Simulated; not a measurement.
According to DFT-r²SCAN with PAW potentials, SiC in the rock salt structure (Fm-3m) relaxes to a = 4.028 Å. C has 6 nearest neighbours from 2.01 Å (octahedral). Against the elements it lies at 0.52 eV/atom, with no fitted shifts.

Electronic character: metallic (no gap).

The bulk modulus is 266 GPa. The relaxed-ion elastic constants in GPa are C11 = 439, C12 = 177, C44 = 385. The elastic constants imply a Debye temperature near 1270 K.

This is a known high-pressure phase of the composition, computed here at zero pressure and temperature. The r²SCAN relaxation kept the symmetry of its start; whether a distortion lowers the energy is not shown. Its formation energy is positive at this level, so at zero pressure this phase is unstable against separation into the elements. As this level gives no gap, shear constants depend on the k-mesh and smearing (Fermi–Dirac, 0.1 eV here). The references are silicon in the diamond structure and graphite, computed at the same level.

Potentials: the later of the program's two PAW sets.
